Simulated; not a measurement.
A geometry of TiO2 away from equilibrium: step 3 of the relaxation of a generated cell, TiO2 placed in the cotunnite structure type. These are PBEsol (plane waves to 420 eV, PAW, scalar-relativistic) values and carry that method's errors. Γ-centred k-mesh 4×6×3 on the run's cell (coarser than for final values), Fermi–Dirac smearing 0.05 eV. The plane waves were selected for a different cell earlier on the path.

```
CELL_PARAMETERS angstrom
      5.17032     0.00000     0.00000
      0.00000     3.14012     0.00000
      0.00000     0.00000     6.20928
ATOMIC_POSITIONS crystal
  Ti 0.74768 0.25000 0.60123
  Ti 0.24768 0.25000 0.89877
  Ti 0.25232 0.75000 0.39877
  Ti 0.75232 0.75000 0.10123
  O  0.63677 0.25000 0.91817
  O  0.13677 0.25000 0.58183
  O  0.36323 0.75000 0.08183
  O  0.86323 0.75000 0.41817
  O  0.51438 0.25000 0.34709
  O  0.01438 0.25000 0.15291
  O  0.48562 0.75000 0.65291
  O  0.98562 0.75000 0.84709
```

Task: What forces act on the atoms (eV/Å)?

Result: 
```csv
atom,Fx,Fy,Fz
Ti1,0.02,0.00,0.39
Ti2,0.02,0.00,-0.39
Ti3,-0.02,0.00,-0.39
Ti4,-0.02,0.00,0.39
O5,-0.02,0.00,-0.13
O6,-0.02,0.00,0.13
O7,0.02,0.00,0.13
O8,0.02,0.00,-0.13
O9,-0.02,0.00,-0.11
O10,-0.02,0.00,0.11
O11,0.02,0.00,0.11
O12,0.02,0.00,-0.11
```

The path ends in Pnma (No. 62) (AFLOW prototype A2B_oP12_62_2c_c (C23, as in PbCl2)). No spin polarisation in the result.

The run could not lose the symmetry of its start.

The first start was generated by placing the elements on the sites of a structure type. A measured structure of TiO2 has the same space group, Pnma (No. 62); the sites were not compared with it. Another known form has space group No. 61.
